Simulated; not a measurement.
InGaP₂ in space group R3m (No. 160; In on 3a, Ga on 3a, P on 3a, P on 3a) at seven volumes, r²SCAN (plane waves, PAW), shape and atoms relaxed at each. One row is withheld.

```json
[
 {"V (Å³/atom)": "20.909", "P (GPa)": "?", "gap on the k-mesh (eV)": "?"},
 {"V (Å³/atom)": "21.598", "P (GPa)": "5.34", "gap on the k-mesh (eV)": "1.38"},
 {"V (Å³/atom)": "22.288", "P (GPa)": "2.45", "gap on the k-mesh (eV)": "1.23"},
 {"V (Å³/atom)": "22.977", "P (GPa)": "0.00", "gap on the k-mesh (eV)": "1.09"},
 {"V (Å³/atom)": "23.666", "P (GPa)": "-2.08", "gap on the k-mesh (eV)": "0.94"},
 {"V (Å³/atom)": "24.356", "P (GPa)": "-3.85", "gap on the k-mesh (eV)": "0.79"},
 {"V (Å³/atom)": "25.045", "P (GPa)": "-5.35", "gap on the k-mesh (eV)": "0.64"}
]
```

Question: Fit the shown pressures and predict the withheld one.

Answer: P = (3/2)B₀(x^(7/2) − x^(5/2))[1 + (3/4)(B′ − 4)(x − 1)] with x = (V₀/V)^(2/3). Least squares on the six rows gives V₀ = 22.977 Å³/atom, B₀ = 75.2 GPa, B′ = 4.45. At V = 20.909, x = 1.0649 and P = 8.75 GPa. The run itself gave 8.74 GPa.

Question: Do the same for the gap.

Answer: A parabola in y = ln(V/V₀) gives E_g = 1.09 + (-4.9)y + (-3)y² eV; at y = -0.0943 that is 1.52 eV. The run gave 1.50 eV.

The workflow started from a Materials Project entry (that database holds measured and hypothetical structures alike); the Crystallography Open Database copy checked does not list it. With In and Ga taken as one species the cell has the higher symmetry F-43m, so it may be an ordered model of a mixed-site phase. Whether it is the stable phase at ambient conditions was not checked. Symmetry was held in the r²SCAN relaxation; of distortions, only those at the zone centre were tested. Scalar-relativistic: spin–orbit coupling is off unless named, which matters more the heavier the elements.

Potentials: the later of the program's two PAW sets.
